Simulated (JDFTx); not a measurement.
System: LiAl(111) (Fd-3m bulk; lattice of mp-1067, not re-optimised at this level), 1x1 cell of 12 atoms in 12 planes (Li outermost, slab composition Li6Al6), area 17.33 Å² a face, 10.0 Å between the outermost planes in a cell 26.0 Å high; k mesh 6×6×1, Fermi width 0.01 Ha, no spin polarisation. Whether this polymorph is the ambient one wasn't checked.

All numbers are PBE, GBRV ultrasoft potentials, plane waves to 20/100 Ha results from a modified build of JDFTx, not measurements. Vacuum. The outer atoms relax from bulk positions, keeping the cell's symmetry; the lattice is not PBE's own optimum in this code, and that strain can shift the moves by a few hundredths of an ångström. Input:

```
lattice \
  8.4540982072 4.2270491131 0.0000000000 \
  0.0000000000 7.3214638125 0.0000000000 \
  0.0000000000 0.0000000000 49.1328792403
coords-type Lattice
ion Al 0.0000000000 0.0000000000 -0.1580527170 1
ion Al 0.6666666670 0.6666666670 -0.1229298910 0
ion Al 0.6666666670 0.6666666670 -0.0175614130 0
ion Al 0.3333333330 0.3333333330 0.0175614130 0
ion Al 0.3333333330 0.3333333330 0.1229298910 0
ion Al 0.0000000000 0.0000000000 0.1580527170 1
ion Li 0.3333333330 0.3333333330 -0.1931755430 1
ion Li 0.3333333330 0.3333333330 -0.0878070650 0
ion Li 0.0000000000 0.0000000000 -0.0526842390 0
ion Li 0.0000000000 0.0000000000 0.0526842390 0
ion Li 0.6666666670 0.6666666670 0.0878070650 0
ion Li 0.6666666670 0.6666666670 0.1931755430 1
ion-species pseudo/al_pbe_v1.upf
ion-species pseudo/li_pbe_v1.4.upf
elec-cutoff 20 100
elec-ex-corr gga-PBE
coulomb-interaction Slab 001
coulomb-truncation-embed 0 0 0
kpoint-folding 6 6 1
elec-smearing Fermi 0.01
lcao-params 10
elec-n-bands 33
electronic-scf nIterations 100 energyDiffThreshold 1e-07
ionic-minimize nIterations 10 energyDiffThreshold 1e-5 knormThreshold 4e-4
dump-name vac.$VAR
dump End State Ecomponents EigStats BandEigs Forces ElecDensity IonicPositions Fillings Kpoints Dtot
```

Problem. How far do the free atoms of the upper face move along the normal, and how much energy is released?

Solution. Li (atom 12) 0.08 Å, Al (atom 6) -0.07 Å (positive: outward). The free energy falls by 0.030 eV per cell, 14 mJ/m².
